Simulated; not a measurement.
Consider the following.

Ga:
```cif
data_Ga2
_chemical_formula_sum 'Ga2'
_space_group_name_H-M_alt 'P 1'
_space_group_IT_number 1
_cell_length_a 2.70077
_cell_length_b 3.25995
_cell_length_c 4.15181
_cell_angle_alpha 90.000
_cell_angle_beta 108.853
_cell_angle_gamma 90.000
loop_
_space_group_symop_operation_xyz
  'x, y, z'
loop_
_atom_site_label
_atom_site_type_symbol
_atom_site_fract_x
_atom_site_fract_y
_atom_site_fract_z
_atom_site_occupancy
Ga1 Ga 0.86178 0.25000 0.23283 1
Ga2 Ga 0.13822 0.75000 0.76717 1
```

This is the LDA-relaxed structure.

Problem. All from LDA (plane waves, PAW), unless another level is named. Predict the bulk modulus (Birch–Murnaghan fit).

Solution. 65.8 GPa.

Problem. Next, the highest zone-centre frequency?

Solution. 24.3 meV.

Space group P2_1/m. The first step of the workflow began from a Materials Project structure, measured or hypothetical; the Crystallography Open Database files this formula in space group No. 63, but the cells were not matched. It is not the phase usual at ambient conditions (space group No. 64). The cell lies within 0.08 Å of space group Cmcm, so the lower symmetry may be a remainder of the relaxation. Symmetry was held in the LDA relaxation; of distortions, only those at the zone centre were tested.

Potentials: the earlier of the program's two PAW sets. The files were generated under PBE; for other functionals the program regenerates the frozen cores, and for LDA and PBEsol the local potential too.
